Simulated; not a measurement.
# Trial structures of Al2ZnTe4

Al2ZnTe4 was placed in 8 structures, taken from a database of computed structures, borrowed from other compounds or built from prototypes, and relaxed with PBEsol and then r2SCAN+rVV10 in a PAW code, symmetry kept. Energies are static, from a final single point; gaps are the least over its mesh and special points. Computed values for non-magnetic cells; some structures come from databases, others from prototypes and may be hypothetical.

```csv
start,ends in,volume (Å³/atom),"energy, r2SCAN+rVV10 (meV/atom)","gap, r2SCAN+rVV10 (eV)",shaken (PBEsol)
Bi2PbSe4 type (No. 166),R-3m,26.25,182,metal,falls 33 meV
database cell I-4 (7 atoms),I-4,30.40,0,2.05,returns (7 atoms)
Cu2HgI4 type (No. 111),P-42m,30.21,7,1.92,returns (7 atoms)
Cu2WS4 type (No. 111),P-42m,31.23,103,1.25,returns (7 atoms)
Li2WS4 type (No. 121),I-42m,31.04,100,1.44,returns (7 atoms)
K2MgH4 type (No. 139),I4/mmm,28.92,567,metal,falls 211 meV
K2PdCl4 type (No. 123),P4/mmm,26.97,707,metal,falls 404 meV
Cu2HgI4 type (No. 121),I-42m,30.27,6,1.83,returns (7 atoms)
```
Energies count from the lowest cell; the last column tells what a randomly displaced small cell does when relaxed without symmetry, which tests only the distortions that fit it.

The two lowest cells, from database cell I-4 (7 atoms) and Cu2HgI4 type (No. 121), differ by 6 meV an atom, too little for a functional to decide. Other structures, not tried here, could lie lower.

The falls are PBEsol's, in meV an atom on the shaken cell's own mesh; a cell that falls isn't a minimum, and its place in the table may change once it distorts.

The cells in order of energy (the first three):
- database cell I-4 (7 atoms): I-4, 30.40 Å³ an atom. Al is surrounded by 4 Te at 2.63 Å; Zn is surrounded by 4 Te at 2.65 Å; Te is surrounded by 2 Al at 2.63 Å and 1 Zn at 2.65 Å.
- Cu2HgI4 type (No. 121): I-42m, 30.27 Å³ an atom. Around Al lie 4 Te at 2.64 Å; around Zn lie 4 Te at 2.64 Å; around Te lie 2 Al at 2.64 Å and 1 Zn at 2.64 Å.
- Cu2HgI4 type (No. 111): P-42m, 30.21 Å³ an atom. Al is surrounded by 4 Te at 2.64 Å; Zn is surrounded by 4 Te at 2.65 Å; Te is surrounded by 2 Al at 2.64 Å and 1 Zn at 2.65 Å.

The lowest symmetric cell:
```
CELL_PARAMETERS angstrom
-2.99860 2.99860 5.91693
2.99860 -2.99860 5.91693
2.99860 2.99860 -5.91693
ATOMIC_POSITIONS crystal
Al 0.25000 0.75000 0.50000
Al 0.50000 0.50000 0.00000
Zn 0.00000 0.00000 0.00000
Te 0.62913 0.13252 0.02702
Te 0.39788 0.37087 0.50338
Te 0.86748 0.89450 0.49662
Te 0.10550 0.60212 0.97298
```

Spin-orbit coupling is left out, which matters wherever the heavy atoms make up the band edges.

Wall times with 7 atoms in the input: r2SCAN+rVV10 single point (8 runs), 12 s to 2 min each; PBEsol relaxation (16 runs), 20 s to 9.4 min each; r2SCAN+rVV10 relaxation (8 runs), 55 s to 5.3 min each. They ran on 4 threads of various AMD EPYC, Arm Neoverse and Intel Xeon processors. Launch command: `dft run input.yaml --threads 4 --pin off --max-ram 4608MiB --backend cpu --events-out ev --progress --plain --runs-dir out`. The times give a sense of scale, and aren't a controlled comparison. The hosts were shared, so the times are rough. The program was a development build.
